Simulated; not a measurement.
# Data sheet: Hf (DFT)

Hf:
```
Hf
1.0
   -1.75236     1.75236     1.75236
    1.75236    -1.75236     1.75236
    1.75236     1.75236    -1.75236
Hf
1
Direct
  0.00000   0.00000   0.00000
```

Space group Im-3m (No. 229), bcc (W type); conventional cell a = 3.5047 Å, b = 3.5047 Å, c = 3.5047 Å, α = 90.00°, β = 90.00°, γ = 90.00°.

Method: plane-wave PAW PBE+D3(BJ). Geometry: relaxed at this level of theory. Other levels are named where they apply.

**Cell and energy**

Volume per atom: 21.52 Å³
Density: 13.77 g/cm³

**Electronic structure**

- Electronic character: metallic (no gap)
- Density of states at the Fermi level: 1.7 states/eV per atom (mean over ±0.08 eV)

**Mechanics**

* **Bulk modulus (Birch–Murnaghan fit)**: 106 GPa
* **Pressure derivative B′**: 3.3
* **Elastic constants (relaxed ions, GPa)**: C11 = 77.3, C12 = 118, C44 = 55.7
* **Mechanical stability**: unstable (C has a negative eigenvalue)

This is a known high-temperature phase of the composition, computed here at zero pressure and temperature. The PBE+D3(BJ) relaxation kept the symmetry of its start. No spin polarisation was allowed. The pairwise dispersion correction was not fitted to metals. As this level gives no gap, shear constants depend on the k-mesh and smearing (Fermi–Dirac, 0.1 eV here). On the denser mesh and wider smearing of the elastic run this cell carries a stress of 0.3 GPa. Spin–orbit coupling is left out wherever it is not named.

Potentials: the later of the program's two PAW sets.
